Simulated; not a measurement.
**K3NaTh2O6: a ladder of calculations**

Cell of run 1: an entry of the Crystallography Open Database (COD).

Space group C2/c (No. 15); a = 6.2964, b = 10.8993, c = 12.5975 Å, β = 99.66°.

| site | Wyckoff | site symmetry | x | y | z |
| --- | --- | --- | --- | --- | --- |
| K1 | 4d | -1 | 0.2500 | 0.2500 | 0.5000 |
| K3 | 8f | 1 | 0.7675 | 0.9220 | 0.0001 |
| Na | 4e | 2 | 0.5000 | 0.6058 | 0.2500 |
| Th9 | 4e | 2 | 0.5000 | 0.2507 | 0.2500 |
| Th11 | 4e | 2 | 0.5000 | 0.9182 | 0.2500 |
| O13 | 8f | 1 | 0.1549 | 0.9013 | 0.1515 |
| O17 | 8f | 1 | 0.6536 | 0.7687 | 0.1518 |
| O21 | 8f | 1 | 0.5995 | 0.0834 | 0.1516 |

One atom of each set is listed; the run and its k-mesh use a cell of 24 atoms with edges of 6.29, 6.29, 12.60 Å.

Relaxed positions (PBE, cell held):

K1 (0.2500, 0.2500, 0.5000)
K3 (0.7668, 0.9224, 0.0004)
Na (0.5000, 0.5838, 0.2500)
Th9 (0.5000, 0.2495, 0.2500)
Th11 (0.5000, 0.9167, 0.2500)
O13 (0.1501, 0.9004, 0.1523)
O17 (0.6510, 0.7672, 0.1520)
O21 (0.5986, 0.0833, 0.1515)

All runs are DFT with the program (plane waves and PAW, scalar-relativistic unless spin–orbit coupling is named, Γ-centred meshes, Fermi–Dirac smearing where given) in this cell.

Run 1: PBE, atoms as given; 420 eV, 5×5×2 k-points, smearing 0.02 eV.
Run 2: PBE, atoms relaxed; 420 eV, 5×5×2 k-points, smearing 0.02 eV.
Run 3: r2SCAN, at the relaxed atoms; 500 eV, 5×5×2 k-points, smearing 0.02 eV.
Run 4: PBE, gradients read without the response of the cores, at the relaxed atoms; 420 eV, 5×5×2 k-points, smearing 0.02 eV.
Run 5: PBEsol, at the relaxed atoms; 420 eV, 5×5×2 k-points, smearing 0.02 eV.

| run | K1 V_zz (η) | Th9 V_zz (η) | Th11 V_zz (η) | O13 V_zz (η) |
| --- | --- | --- | --- | --- |
| 1 | -3.73 (0.22) | 34.7 (0.11) | 33.3 (0.26) | -1.42 (0.87) |
| 2 | -3.53 (0.19) | 35.4 (0.06) | 35.5 (0.02) | -1.35 (0.87) |
| 3 | ? | ? | ? | ? |
| 4 | -3.46 (0.19) | 34.9 (0.06) | 35.0 (0.03) | -1.37 (0.87) |
| 5 | -3.41 (0.19) | 35.0 (0.06) | 35.1 (0.02) | -1.39 (0.90) |

V_zz in 10²¹ V/m²; 4 of the 8 sets of like atoms are followed.

**Question.** Estimate the row of run 3.

**Answer.** K1: -3.66 (0.17); Th9: 35.8 (0.07); Th11: 35.8 (0.03); O13: 1.41 (0.97). It lies nearest to run 2, from whose tensors on these sites it differs by 0.37 at most (largest principal value of the difference, on Th11). Taken one at a time, the positions of the atoms (as given or relaxed) move the tensors on these sites by up to 5.14 (largest principal value of the change, on Th11), the functional (between the two that differ most) by 0.74 (Th11), the response of the cores by 0.48 (Th11). On some sites the largest principal value moves to another axis from run to run, and the sign of V_zz can flip with it. On O13 η is near 1, so the change of sign is little more than a relabelling of axes.

Leaving out spin–orbit coupling shifts gradients on Th by tens of per cent. In run 1 the atoms aren't at the calculated equilibrium (largest force 0.54 eV/Å).

Cost: 5 timed runs behind this (inputs of 24 atoms) took 59 s to 4.4 min of wall time each (median 66 s), on one thread of Intel Xeon 6975P-C (Granite Rapids). Launch command: `dft run input.yaml --threads 1 --pin off --max-ram 3072MiB --backend cpu --events-out ev --progress --plain --runs-dir out`. The hosts were shared, so the times are rough. The program was a development build.
